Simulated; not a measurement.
ZnSnP$_{2}$ (chalcopyrite), relaxed and computed with several functionals (plane waves, PAW).

```csv
functional,a (Å),c (Å),V (Å³/atom),gap (eV),B₀ by P(V) fit (GPa)
HSE06,5.669,11.345,22.79,1.68,72.5
r²SCAN,5.651,11.326,22.60,1.25,73.5
LDA,5.572,11.183,21.70,0.81,78.0
PBEsol,5.621,11.281,22.28,0.80,73.0
```

All cells were relaxed under the symmetry of their starts (and spin orders); stability against distortions was not tested throughout. Scalar-relativistic: spin–orbit coupling is off unless named, which matters more the heavier the elements.

Potentials: the later of the program's two PAW sets.

The program is a plane-wave DFT code.
